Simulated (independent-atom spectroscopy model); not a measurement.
TbCo₉Si₄: ion backscattering

Material: TbCo₉Si₄, density 7.853 g/cm³ (from a DFT-relaxed cell). Calculated for a thin film: kinematic factor at the mean atomic weight, Rutherford cross section in the laboratory frame with L'Ecuyer screening, area = atoms × cross section. Energy loss, isotope splitting and nuclear resonances are left out, resolution is ideal, and atoms about as light as the ion give no peak.

Conditions: 0.1 MeV ¹H ions, scattering angle 170°.

```
energy (keV)  assignment  relative intensity  kinematic factor  cross section (b/sr)
        86.7          Si                12.2            0.8672                  25.3
        93.4          Co               100.0            0.9344                  92.0
        97.5          Tb                58.5            0.9752                   484
```
